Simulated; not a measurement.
## Na4ScNbSi3O12: field gradients at two levels of theory

Cell: a Materials Project structure (computed, not necessarily an observed phase).

Space group R3c:H (No. 161); a = 9.2167, c = 22.4420 Å, γ = 120.00°.

| site | Wyckoff | site symmetry | x | y | z |
| --- | --- | --- | --- | --- | --- |
| Na1 | 18b | 1 | 0.3048 | 0.3460 | 0.5803 |
| Na7 | 6a | 3. | 0.0000 | 0.0000 | 0.4949 |
| Sc | 6a | 3. | 0.0000 | 0.0000 | 0.3515 |
| Nb | 6a | 3. | 0.0000 | 0.0000 | 0.6467 |
| Si | 18b | 1 | 0.9593 | 0.3317 | 0.5851 |
| O19 | 18b | 1 | 0.2081 | 0.0267 | 0.3101 |
| O25 | 18b | 1 | 0.8033 | 0.9701 | 0.6927 |
| O31 | 18b | 1 | 0.0123 | 0.8255 | 0.4126 |
| O37 | 18b | 1 | 0.9675 | 0.1549 | 0.5880 |

One atom of each set is listed; the run and its k-mesh use a cell of 42 atoms with edges of 9.18, 9.18, 9.18 Å.

First run. Level of theory: DFT, PBE, plane waves and PAW, scalar-relativistic, 420 eV cutoff, Γ-centred 3×3×3 k-points, Fermi–Dirac smearing 0.02 eV.

| site | V_zz (10²¹ V/m²) | η |
| --- | --- | --- |
| Na1 | -0.97 | 0.39 |
| Na7 | -1.08 | 0.00 |
| Sc | 2.46 | 0.00 |
| Nb | 1.17 | 0.00 |
| Si | 2.80 | 0.73 |
| O19 | 4.60 | 0.28 |
| O25 | 5.75 | 0.06 |
| O31 | 5.32 | 0.36 |
| O37 | 5.87 | 0.04 |

Second run. The same atoms and settings, except that the functional is r2SCAN and the cutoff is 500 eV.

Question: Given the first result, estimate the second.

Answer: 

```tsv
site	V_zz	η	change of V_zz
Na1	-1.01	0.32	-0.04
Na7	-1.09	0.00	-0.01
Sc	2.44	0.00	-0.02
Nb	1.11	0.00	-0.06
Si	2.85	0.73	+0.05
O19	4.39	0.31	-0.21
O25	5.76	0.06	+0.01
O31	5.27	0.38	-0.05
O37	5.89	0.04	+0.02
```

The largest change of V_zz is on O19, from 4.60 to 4.39. In per cent, |V_zz| changes by +1 to +4 on Na, -1 on Sc, -5 on Nb, +2 on Si, -4 to 0 on O (all sites that start above 0.5).

Without spin–orbit coupling (the program notes it for Nb) the gradients can shift by some per cent, and by up to a factor of two, as the program warns.
For the first run: The largest force is 0.5 eV/Å, so the atoms aren't at the calculated equilibrium and relaxing them would move these values.
For the second run: At this cell the r2SCAN pressure is -6 GPa, so with r2SCAN the cell would shrink if it were relaxed. The entry's cell may itself be off. The largest force is 0.6 eV/Å, so the atoms aren't at the calculated equilibrium and relaxing them would move these values.

Cost: of two timed runs behind this (inputs of 42 atoms), the shorter needed 2.6 min of wall time and the longer 4.4 min, on one thread of Arm Neoverse V2. Launch command: `dft run input.yaml --threads 1 --pin off --max-ram 2560MiB --backend cpu --events-out ev --progress --plain --runs-dir out`. The hosts were shared, and the program was a development build.
